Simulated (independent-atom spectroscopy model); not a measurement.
Model calculation of the refractive index n = 1 − δ + i β from Henke atomic scattering factors, independent atoms; the tables cover 30 eV to 30 keV.

The intended calculation: Sn₇OsIr₂, density 10.88 g/cm³, photon energy 1740 eV.

Problem. This was typed. What does the program do?

```yaml
formula: Sn2OsIr7
density: 10.88   # g/cm3
photon_energy: 1740   # eV
```

Solution. It runs and returns δ = 3.894e-04, β = 9.653e-05. The atom counts were typed in reverse order, Sn₂OsIr₇ for Sn₇OsIr₂. The sound input gives δ = 4.785e-04 and β = 1.210e-04.
